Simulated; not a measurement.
## Trial inputs on AlAg

All trials start from this input:

```yaml
crystal:
  lattice:
    - [1.4877228952, 0.8589372141, 8.96131]
    - [-1.4877228952, 0.8589372141, 8.96131]
    - [0.0, -1.7178744281, 8.96131]
  atoms:
    - { symbol: Al, position: [0.37457, 0.37457, 0.37457] }
    - { symbol: Al, position: [0.62543, 0.62543, 0.62543] }
    - { symbol: Ag, position: [0.8782, 0.8782, 0.8782] }
    - { symbol: Ag, position: [0.1218, 0.1218, 0.1218] }
basis:
  ecutwfc: 420
kpoints:
  mp_grid: { grid: [6, 6, 6] }
hamiltonian:
  xc: pbe
scf:
  occupations: { method: gaussian, width: 0.1 }
output:
  forces: true
  stress: true
  eigenvalues: true
```

Command:

```bash
dft run input.yaml --threads 1 --pin off --max-ram 1331MiB --backend cpu --events-out ev --progress --plain --runs-dir out
```

The run converges in 8 SCF iterations on 32 irreducible k-points: pressure -0.93 GPa, largest force 0.008 eV/Å, no gap.

Settings here are deliberately varied, not converged. Each trial's input is given as a difference from the reference's; energies are extrapolated to zero smearing where there is one, and pressure is positive in compression.

Problem. Trial 1 (volume scaled):

```diff
 crystal:
   lattice:
-    - [1.4877228952, 0.8589372141, 8.96131]
-    - [-1.4877228952, 0.8589372141, 8.96131]
-    - [0.0, -1.7178744281, 8.96131]
+    - [1.6482952841, 0.951643726, 9.9285189866]
+    - [-1.6482952841, 0.951643726, 9.9285189866]
+    - [0.0, -1.9032874519, 9.9285189866]
 hamiltonian:
+  dispersion: none
 scf:
+  max_iter: 80
+  convergence: { dr2_threshold: "1e-5 eV" }
```

How does this run end?

Solution. The run converges in 6 SCF iterations on 32 irreducible k-points: pressure -12.33 GPa, largest force 0.135 eV/Å, no gap. It warns that the SCF threshold is loose for the forces; that the SCF threshold is loose for the stress.

Problem. Trial 2:

```diff
 basis:
+  precision: f64
 scf:
-  occupations: { method: gaussian, width: 0.1 }
+  occupations: { method: fixed }
+  max_iter: 98
```

What happens?

Solution. The run converges in 7 SCF iterations on 32 irreducible k-points: energy 20.1 meV per atom above the reference, pressure -0.68 GPa, largest force 0.190 eV/Å, no gap. It warns that bands overlap at the filling; that the bands looked metallic on the way.

Problem. Trial 3:

```diff
 basis:
-  ecutwfc: 420
+  ecutwfc: 40
 scf:
+  n_extra_bands: 20
+  max_iter: 76
+relax:
+  adjacent_minimum: "off"
+  f_tol: 0.006
+  max_steps: 10
+  cell: { p_target: 20 }
```

How does this run end?

Solution. The program refuses the input:

```text
Error: inconsistent input (scf.n_extra_bands, basis.ecutwfc, kpoints): n_bands = 42 exceeds the smallest per-k basis n_pw = 33 (k-point 25, counted from 0 among those solved) — raise basis.ecutwfc or lower scf.n_extra_bands
```

Problem. Trial 4 (origin moved):

```diff
 crystal:
   atoms:
-    - { symbol: Al, position: [0.37457, 0.37457, 0.37457] }
-    - { symbol: Al, position: [0.62543, 0.62543, 0.62543] }
-    - { symbol: Ag, position: [0.8782, 0.8782, 0.8782] }
-    - { symbol: Ag, position: [0.1218, 0.1218, 0.1218] }
+    - { symbol: Al, position: [1.14657, 0.50657, 1.23857] }
+    - { symbol: Al, position: [1.39743, 0.75743, 1.48943] }
+    - { symbol: Ag, position: [1.6502, 1.0102, 1.7422] }
+    - { symbol: Ag, position: [0.8938, 0.2538, 0.9858] }
 kpoints:
-  mp_grid: { grid: [6, 6, 6] }
+  mp_grid: { grid: [3, 3, 3] }
+  band_path: { path: [VBM, CBM], npoints: 5 }
 scf:
-  occupations: { method: gaussian, width: 0.1 }
+  occupations: { method: gaussian, width: 0.025 }
```

What does the program give?

Solution. The run converges in 8 SCF iterations on 6 irreducible k-points: energy 77.5 meV per atom above the reference, pressure -2.30 GPa, largest force 0.556 eV/Å, no gap.

Problem. Trial 5:

```diff
 kpoints:
-  mp_grid: { grid: [6, 6, 6] }
+  mp_grid: { kspacing: 0.76 }
 hamiltonian:
-  xc: pbe
+  xc: pbesol
 scf:
-  occupations: { method: gaussian, width: 0.1 }
+  occupations: { method: tetrahedron_uncorrected }
+  mixing: { beta: 0.085 }
+  max_iter: 72
```

How does this run end?

Solution. The run converges in 8 SCF iterations on 13 irreducible k-points: pressure -3.33 GPa, largest force 0.182 eV/Å, no gap. It warns that the printed bands weren't solved further after the SCF.

Problem. Trial 6:

```diff
 kpoints:
-  mp_grid: { grid: [6, 6, 6] }
+  mp_grid: { grid: [1, 6, 2] }
 hamiltonian:
-  xc: pbe
+  xc: revpbe
+  hubbard: { sites: [{ species: Ag, l: d, u_eff: 2.0 }] }
+  dispersion: none
 scf:
+  n_extra_bands: 8
+  max_iter: 30
+  convergence: { dr2_threshold: "1e-5 eV" }
+  self_checks: high
```

What happens?

Solution. The run converges in 9 SCF iterations on 8 irreducible k-points: pressure 3.75 GPa, largest force 0.144 eV/Å, no gap. It warns that the count of filled bands differs between k-points; that the SCF threshold is loose for the forces; that the SCF threshold is loose for the stress; that the mesh lowers the symmetry. Under a U the state reached may not be the lowest. Forces of revPBE on these PAW sets can be off by 10 %.

Wall time of the runs with 4 atoms in the input, where recorded: PBEsol single point, 2.4 s; revPBE+U single point, 3.4 s; PBE single point (4 runs), 4.2 to 43 s each. They ran on one thread (processor not recorded). Each time covers all that its run computed. The program was a development build.
